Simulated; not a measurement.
C:
```xyz
6
Lattice="2.5822 0.0000 0.0000 0.0000 2.5822 0.0000 0.0000 0.0000 5.9690" Properties=species:S:1:pos:R:3 pbc="T T T"
C      0.0000     0.0000     4.4767
C      0.0000     0.0000     1.4922
C      1.2911     0.0000     5.2999
C      1.2911     0.0000     0.6690
C      0.0000     1.2911     2.3155
C      0.0000     1.2911     3.6535
```

Relaxed with PBEsol. Special points in fractions of this cell's reciprocal vectors: Γ (0.000, 0.000, 0.000); X (0.000, 0.500, 0.000); M (0.500, 0.500, 0.000); Z (0.000, 0.000, 0.500); R (0.000, 0.500, 0.500); A (0.500, 0.500, 0.500).

Problem. List the band energies nearest the Fermi level at these points for plane-wave PAW PBEsol.

Solution. In eV from the Fermi level; about four levels below and three above (degenerate sets whole), none deeper than 8.9 eV; points with the same levels are listed once.

```csv
k,below,above
Γ,-4.52 -4.52 -2.76 -0.55 -0.55,3.21 4.18 5.45
X,-5.35 -4.04 -3.34 -0.19,1.11 5.27 6.43
M,-7.10 -4.99 -4.07 -2.57,4.22 6.41 6.41
Z,-5.20 -5.20 -4.74 -4.74,0.84 0.84 3.57 3.57
R,-5.26 -3.67 -3.40 -0.19,2.17 5.24 6.66
A,-7.18 -7.18 -6.18 -6.18,1.01 1.01 5.14 5.14
```

Space group P4_2/mmc. The start of the workflow was typed in or built on a structure type; neither database checked (COD, Materials Project) lists it. It is not the phase usual at ambient conditions (space group No. 194, 227). The PBEsol relaxation kept the symmetry of its start; its stability against distortions is not shown here.

Potentials: the earlier of the program's two PAW sets. The files were generated under PBE; for other functionals the program regenerates the frozen cores, and for LDA and PBEsol the local potential too.
